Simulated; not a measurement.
ScF3:
Space group Pm-3m (No. 221); a = 4.020 Å, b = 4.020 Å, c = 4.020 Å, α = 90.00°, β = 90.00°, γ = 90.00°

```
atom  site  symmetry       x       y       z
----  ----  --------  ------  ------  ------
Sc      1a      m-3m  0.0000  0.0000  0.0000
F       3d    4/mm.m  0.0000  0.0000  0.5000
```

Relaxed with PBEsol. Independent-particle spectrum: no excitons, no local fields, no scissors shift; 0.1 eV broadening; ε₁ of the summed bands alone.

Tabulate the dielectric function from PBEsol in a plane-wave PAW code.



| E (eV) | ε₁ xx | ε₂ xx |
|---|---|---|
| 0.0 | 2.11 | 0.00 |
| 0.3 | 2.11 | 0.00 |
| 0.6 | 2.11 | 0.00 |
| 0.9 | 2.12 | 0.00 |
| 1.2 | 2.12 | 0.00 |
| 1.5 | 2.13 | 0.00 |
| 1.8 | 2.15 | 0.00 |
| 2.1 | 2.16 | 0.00 |
| 2.4 | 2.18 | 0.00 |
| 2.7 | 2.20 | 0.00 |
| 3.0 | 2.23 | 0.00 |
| 3.3 | 2.26 | 0.00 |
| 3.6 | 2.29 | 0.00 |
| 3.9 | 2.33 | 0.00 |
| 4.2 | 2.38 | 0.00 |
| 4.5 | 2.44 | 0.00 |
| 4.8 | 2.51 | 0.00 |
| 5.1 | 2.60 | 0.00 |
| 5.4 | 2.72 | 0.00 |
| 5.7 | 2.87 | 0.00 |
| 6.0 | 3.08 | 0.00 |
| 6.3 | 3.42 | 0.00 |
| 6.6 | 4.14 | 0.00 |
| 6.9 | 5.34 | 2.23 |
| 7.2 | 3.75 | 3.07 |
| 7.5 | 2.83 | 3.57 |
| 7.8 | 0.20 | 3.26 |
| 8.1 | 0.74 | 1.19 |
| 8.4 | 2.19 | 0.75 |
| 8.7 | 2.10 | 1.67 |
| 9.0 | 2.00 | 1.60 |
| 9.3 | 2.26 | 1.48 |
| 9.6 | 3.24 | 2.56 |
| 9.9 | 1.68 | 4.28 |
| 10.2 | -0.14 | 2.67 |
| 10.5 | 0.07 | 1.92 |
| 10.8 | 0.17 | 1.68 |
| 11.1 | 0.20 | 1.45 |
| 11.4 | 0.20 | 1.26 |
| 11.7 | 0.18 | 1.03 |
| 12.0 | 0.26 | 0.78 |

From ε at 8.7 eV (xx: 2.10 + 1.67i), find n, k, the normal reflectivity and the absorption coefficient.

n = 1.55, k = 0.540, R = 9 %, α = 2kE/ħc = 480000 cm⁻¹.

With all bands, ε∞ without local fields is 2.32. DFPT, with local fields, gives 2.25.

The first step of the workflow began from a Materials Project structure, measured or hypothetical; the Crystallography Open Database files this formula in space group No. 221, but the cells were not matched. Its standing as an ambient phase is unchecked. The PBEsol relaxation kept the symmetry of its start; whether a distortion lowers the energy is not shown. The run is not spin-polarised.

Potentials: the later of the program's two PAW sets.
